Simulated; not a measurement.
A starting guess for B:

```yaml
crystal:
  lattice:
    - [-2.31270, 2.31270, 2.31270]
    - [2.31270, -2.31270, 2.31270]
    - [2.31270, 2.31270, -2.31270]
  atoms:
    - { symbol: B, position: [0.00000, 0.25000, 0.50000] }
    - { symbol: B, position: [0.25000, 0.50000, 0.00000] }
    - { symbol: B, position: [0.50000, 0.00000, 0.25000] }
    - { symbol: B, position: [0.25000, 0.25000, 0.25000] }
```

What pressure does DFT-PBE with PAW potentials find here?

1.9 GPa.

Cell and atoms are relaxed under the start's symmetry. What changes?

The volume grows by 1.7 % and the energy changes by -1 meV/atom; space group I4_132. Structure at the end of this first relaxation, on a coarse k-mesh:
```yaml
crystal:
  lattice:
    - [-2.32596, 2.32596, 2.32596]
    - [2.32596, -2.32596, 2.32596]
    - [2.32596, 2.32596, -2.32596]
  atoms:
    - { symbol: B, position: [0.00000, 0.25000, 0.50000] }
    - { symbol: B, position: [0.25000, 0.50000, 0.00000] }
    - { symbol: B, position: [0.50000, 0.00000, 0.25000] }
    - { symbol: B, position: [0.25000, 0.25000, 0.25000] }
```

The start of the workflow was typed in or built on a structure type; neither database checked (COD, Materials Project) lists it. It is not the phase usual at ambient conditions (space group No. 166). Symmetry was held in the PBE relaxation; its stability against distortions is not shown here.

Potentials: the earlier of the program's two PAW sets.
